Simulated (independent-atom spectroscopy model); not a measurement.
# X-ray fluorescence of Zr₃Ga₂

Material: Zr₃Ga₂, density 6.88 g/cm³ (from a cell in the Crystallography Open Database). Calculated with the Sherman equation for a thick sample under monochromatic light: primary fluorescence only, ideal detector. Only a fixed set of main lines is modelled (Kα, Kβ; from Sc Lℓ, Lη, Lα, Lβ1-4,6,15, Lγ1-3; from Gd Mα and Mβ, which are rough), and Siegbahn partners within 80 eV are merged at their weighted mean. Lines under 1 keV or 0.3 % are left out.

Conditions: 12 keV photons, incidence 45°, take-off 45° from the surface.

```tsv
energy (keV)	assignment	relative intensity	depth (μm)
9.243	Ga Kα1,2	100.0	6.6
10.263	Ga Kβ1,3	15.9	7.5
```

The depth is the 1/e sampling depth of each line in this geometry.

No peak is listed for Zr: its lines are not excited, lie outside the range or fall under the cut.
